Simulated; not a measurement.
ZnO (rock salt, space group No. 225), PBEsol in a plane-wave PAW code, all energies at zero smearing, with the estimated change up to a 700 eV cutoff added, with one set of potentials and settings (totals compare only within such a set). Cell of 2 atoms (1 Zn, 1 O): -3841.916 eV.

```
element                            reference phase  E (eV/atom)
-------  -----------------------------------------  -----------
Zn                   P6_3/mmc, 2 atoms in the cell   -3280.9077
O        C2/m, 4 atoms in the cell, spin-polarised    -558.3554
```

Formation energy per atom, worked out: (-3841.916 − 1×(-3280.9077) − 1×(-558.3554))/2 = -1.327 eV/atom (-128 kJ per mol of atoms), at 0 K, without zero-point energy or fitted corrections.

Space group Fm-3m (rock salt). This is a known high-pressure phase of the composition, computed here at zero pressure and temperature. The cell was relaxed with PBEsol under the symmetry of its start; phonons on a q-mesh show no instability. The references are the lowest solids computed at this level, not always the standard phases (solids in place of the gases).

Potentials: the later of the program's two PAW sets.
